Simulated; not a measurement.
TaAl:
```
CELL_PARAMETERS angstrom
      2.80717     0.00000     0.00000
      0.00000     2.80717     0.00000
      0.00000     0.00000     4.15487
ATOMIC_POSITIONS crystal
  Ta 0.00000 0.00000 0.00000
  Al 0.50000 0.50000 0.50000
```

Relaxed with PBEsol. Special points in fractions of this cell's reciprocal vectors: Γ (0.000, 0.000, 0.000); X (0.000, 0.500, 0.000); M (0.500, 0.500, 0.000); Z (0.000, 0.000, 0.500); R (0.000, 0.500, 0.500); A (0.500, 0.500, 0.500).

Problem. List the band energies nearest the Fermi level at these points for PBEsol with spin–orbit coupling in a plane-wave PAW code.

Solution. In eV from the Fermi level; about four levels below and three above (degenerate sets whole), none deeper than 8.9 eV; points with the same levels are listed once.

```tsv
k	below	above
Γ	-2.56 -2.56 -0.87 -0.87	2.74 2.74 3.03 3.03
X	-3.34 -3.34 -1.70 -1.70	1.77 1.77 3.79 3.79
M	-0.88 -0.88 -0.51 -0.51	4.81 4.81 5.36 5.36
Z	-2.39 -2.39 -0.35 -0.35	2.09 2.09 2.30 2.30
R	-3.16 -3.16 -1.20 -1.20	0.84 0.84 1.85 1.85
A	-3.54 -3.54 -3.45 -3.45	1.04 1.04 2.26 2.26
```

Space group P4/mmm (L1₀ or tetragonal B2). The start of the workflow was typed in or built on a structure type; neither database checked (COD, Materials Project) lists it. Whether it is the stable phase at ambient conditions was not checked. The cell was relaxed with PBEsol under the symmetry of its start. In PBEsol without spin–orbit coupling the shear constant C66 comes out slightly negative (about -3 GPa) on the one k-mesh tried, too close to zero to settle whether the phase is mechanically stable. The run is not spin-polarised.

Potentials: the later of the program's two PAW sets.
